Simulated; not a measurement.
# LiNbO$_{3}$: from a starting cell to a relaxed one

The start is a generated cell, LiNbO3 placed in the AFLOW prototype ABC3_hR10_167_a_b_e (as in LiNbO3). The cell and all atomic positions are relaxed at zero pressure with PBEsol (plane waves to 420 eV, PAW, scalar-relativistic). The first steps use a coarse 5×5×5 k-mesh.

Starting cell:
```
CELL_PARAMETERS angstrom
      2.64712     1.52831     4.62433
     -2.64712     1.52831     4.62433
      0.00000    -3.05663     4.62433
ATOMIC_POSITIONS crystal
  Li 0.25000 0.25000 0.25000
  Li 0.75000 0.75000 0.75000
  Nb 0.00000 0.00000 0.00000
  Nb 0.50000 0.50000 0.50000
  O  0.64243 0.85757 0.25000
  O  0.25000 0.64243 0.85757
  O  0.85757 0.25000 0.64243
  O  0.35757 0.14243 0.75000
  O  0.75000 0.35757 0.14243
  O  0.14243 0.75000 0.35757
```

```json
{
  "initial_pressure": "-7.5 GPa (negative: the cell is under tension)",
  "largest_initial_force": "0.03 eV/Å, on O5, O6, O7, O8, O9, O10 (atoms numbered as listed)",
  "energy_released": "0.017 eV/atom",
  "volume_change": "-5.7 %, from 11.22 to 10.58 Å³/atom",
  "Shortest distances (start → end)": "The closest pairs of elements (up to four, under 3.6 Å), start → end: Li–O 2.08 → 1.97 Å; Nb–O 2.00 → 1.98 Å; O–O 2.82 → 2.79 Å; Li–Nb 3.27 → 3.20 Å",
  "optimiser_moves": "6"
}
```

Relaxed structure:

```cif
data_Li6Nb6O18
_chemical_formula_sum 'Li6 Nb6 O18'
_space_group_name_H-M_alt 'R-3c :H'
_space_group_IT_number 167
_space_group_name_Hall '-R 3 2"c'
_cell_length_a 5.18241
_cell_length_b 5.18241
_cell_length_c 13.64817
_cell_angle_alpha 90.000
_cell_angle_beta 90.000
_cell_angle_gamma 120.000
loop_
_atom_site_label
_atom_site_type_symbol
_atom_site_symmetry_multiplicity
_atom_site_Wyckoff_symbol
_atom_site_fract_x
_atom_site_fract_y
_atom_site_fract_z
_atom_site_occupancy
Li1 Li 6 a 0.00000 0.00000 0.25000 1
Nb1 Nb 6 b 0.00000 0.00000 0.00000 1
O1 O 18 e 0.37961 0.37961 0.25000 1
```
(The calculation used a cell of 10 atoms; values per cell refer to that cell.)

Final values are on a 8×8×8 k-mesh of the relaxed cell. No spin polarisation in the result.

The run could not lose the symmetry of its start: the end is stationary, and may be a saddle point rather than a minimum.

This is a high-temperature form of LiNbO3; at low temperature it distorts.
